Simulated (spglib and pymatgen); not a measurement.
Space group Fm-3m (No. 225); a = b = c = 6.498 Å, α = β = γ = 90.00°

| atom | site | symmetry | x | y | z |
|---|---|---|---|---|---|
| Na | 8c | -43m | 0.2500 | 0.2500 | 0.2500 |
| S | 4a | m-3m | 0.0000 | 0.0000 | 0.0000 |

Task: Generate every atomic position in the conventional cell.

Result: 12 atoms, in fractional coordinates:

```tsv
atom	x	y	z
Na	0.2500	0.2500	0.2500
Na	0.2500	0.2500	0.7500
Na	0.2500	0.7500	0.2500
Na	0.2500	0.7500	0.7500
Na	0.7500	0.2500	0.2500
Na	0.7500	0.2500	0.7500
Na	0.7500	0.7500	0.2500
Na	0.7500	0.7500	0.7500
S	0.0000	0.0000	0.0000
S	0.0000	0.5000	0.5000
S	0.5000	0.0000	0.5000
S	0.5000	0.5000	0.0000
```

Coordinates from mp-648 of the Materials Project (computed, not measured). Worked out with spglib and pymatgen to 0.01 Å.
